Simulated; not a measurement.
Bi:
```xyz
2
Lattice="2.2465 1.2970 3.8327 -2.2465 1.2970 3.8327 0.0000 -2.5940 3.8327" Properties=species:S:1:pos:R:3 pbc="T T T"
Bi     0.0000     0.0000     2.7269
Bi     0.0000     0.0000     8.7711
```

Relaxed with LDA. Special points in fractions of this cell's reciprocal vectors: Γ (0.000, 0.000, 0.000); T (0.500, 0.500, 0.500); H2 (0.757, 0.243, 0.500); H0 (0.500, -0.243, 0.243); L (0.500, 0.000, 0.000); S0 (0.372, -0.372, 0.000); S2 (0.628, 0.000, 0.372); F (0.500, 0.000, 0.500).

Question: List the band energies nearest the Fermi level at these points for plane-wave PAW LDA.

Answer: In eV from the Fermi level; about four levels below and three above (degenerate sets whole), none deeper than 8.9 eV; points with the same levels are listed once.

```tsv
k	below	above
Γ	-7.39 -1.55 -1.31 -1.31	2.79 3.09 3.09
T	-0.84 -0.56 -0.56	0.47 0.47 0.56
H2	-4.33 -4.27 -0.28	0.65 5.17 5.18
L	-1.14 -1.04 -0.29 -0.25	0.36 0.75 7.82
S0	-4.65 -2.63 -2.61	3.18 3.24 4.65
F	-5.01 -3.22 -3.11	2.44 5.15 5.47
```

Space group R-3m (A7 (α-As type)). Symmetry was held in the LDA relaxation. The Fermi level of a semimetal is unsure by some 0.05 eV on such meshes. Spin–orbit coupling is left out wherever it is not named.

Potentials: the later of the program's two PAW sets.
